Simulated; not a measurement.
With DFT-LDA with PAW potentials, SrTiO3 in the tetragonal phase (I4/mcm; Sr on 4b, Ti on 4c, O on 8h, O on 4a) relaxes to a = 5.431 Å, c = 7.742 Å. Ti has 6 nearest neighbours from 1.93 Å (octahedral). Its formation energy from the elements is -3.37 eV/atom, with no fitted shifts.

The Kohn–Sham gap is 2.00 eV (smallest direct gap 2.01 eV). The valence maximum lies on the Γ–X line, 32 % of the way from Γ and the conduction minimum at Γ.

The bulk modulus is 197 GPa. The relaxed-ion elastic constants in GPa are C11 = 341, C12 = 104, C13 = 130, C33 = 375, C44 = 87.4, C66 = 132. The elastic constants imply a Debye temperature near 656 K. Perturbation theory gives ε∞ = 6.31 (xx = yy), 6.35 (zz). Letting the ions move raises it to ε0 = 830 (xx = yy), 641 (zz). Born charges are Sr +2.53, Ti +7.27, O -3.27 to -3.26 e. The phonon dispersion is stable (no imaginary branch). Without the LO–TO term the highest mode at Γ lies at 844 cm⁻¹.

The workflow started from a Materials Project entry (that database holds measured and hypothetical structures alike); the Crystallography Open Database files this formula in space group No. 140, but the cells were not matched. It is not the phase usual at ambient conditions (space group No. 221). The LDA relaxation kept the symmetry of its start. The run is not spin-polarised. The references are the lowest solids computed at this level, not always the standard phases (solids in place of the gases). Spin–orbit coupling is left out wherever it is not named.

Potentials: the later of the program's two PAW sets.
